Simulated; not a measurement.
HfTc (CsCl type, Pm-3m) is relaxed with the unnamed program at the r²SCAN level (PAW). What lattice parameters of the conventional cell result?

a = 3.250 Å.

The first step of the workflow began from a Materials Project structure, measured or hypothetical; the Crystallography Open Database files this formula in space group No. 221, but the cells were not matched. Its standing as an ambient phase is unchecked. The r²SCAN relaxation kept the symmetry of its start; whether a distortion lowers the energy is not shown. The run is not spin-polarised. Spin–orbit coupling is left out wherever it is not named.

Potentials: the later of the program's two PAW sets.
